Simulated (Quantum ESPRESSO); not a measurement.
Quadrupole interaction in NaSbF6

```yaml
crystal:
  lattice:
    - [0.00000, 4.13460, 4.13460]
    - [4.13460, 0.00000, 4.13460]
    - [4.13460, 4.13460, 0.00000]
  atoms:
    - { symbol: Na, position: [0.50000, 0.50000, 0.50000] }
    - { symbol: Sb, position: [0.00000, 0.00000, 0.00000] }
    - { symbol: F, position: [0.77128, 0.77128, 0.22872] }
    - { symbol: F, position: [0.22872, 0.22872, 0.77128] }
    - { symbol: F, position: [0.22872, 0.77128, 0.77128] }
    - { symbol: F, position: [0.77128, 0.22872, 0.22872] }
    - { symbol: F, position: [0.77128, 0.22872, 0.77128] }
    - { symbol: F, position: [0.22872, 0.77128, 0.22872] }
```
Geometry: a computed entry of the Materials Project; it was not checked against measured cells. It is NaSbF6 in Fm-3m; whether this form has been observed was not checked. Stability against distortions was not tested. Forces on the atoms reach 0.29 eV/Å at this level.

Computed: field gradients by a PBE PAW density (pw.x of a modified build of Quantum ESPRESSO, JTH datasets) with the all-electron reconstruction of Petrilli and co-workers, 30 Ha, k-mesh 5×5×5 through Γ.

| site | site symmetry | Vzz (a.u.) | η_Q | ∣C_Q∣ (MHz) |
|---|---|---|---|---|
| Na (atom 1) | m-3m | 0 | – | 0 (²³Na) |
| Sb (atom 2) | m-3m | 0 | – | 0 (¹²¹Sb) |
| F (atoms 3, 4, 5, 6, 7, 8) | 4mm | 1.673 | 0.00 | – |

Quadrupole moments taken as inputs (sizes, barn, from the tables of PySCF and pymatgen): ²³Na 0.104, ¹²¹Sb 0.543.

Convention: |Vzz| is the largest principal value, η_Q = (Vxx − Vyy)/Vzz, |C_Q| = |eQVzz/h|. Cores are frozen. Against all-electron runs on small test molecules, this scheme's |Vzz| missed by −6 to +4 % (−29 % in KF) on F.
